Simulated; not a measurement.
CdSe:
```xyz
2
Lattice="0.0000 3.0981 3.0981 3.0981 0.0000 3.0981 3.0981 3.0981 0.0000" Properties=species:S:1:pos:R:3 pbc="T T T"
Se     4.6472     4.6472     4.6472
Cd     0.0000     0.0000     0.0000
```

Relaxed with PBE.

Give charges and volumes of the independent atoms from Bader basins, PBE in a plane-wave PAW code.



```
atom  Bader charge (e)  Bader volume (Å³)
----  ----------------  -----------------
Se1              -0.72               35.5
Cd2              +0.72               24.0
```

Space group F-43m (zinc blende). Symmetry was held in the PBE relaxation; phonons on a q-mesh show no instability.

Potentials: the later of the program's two PAW sets.
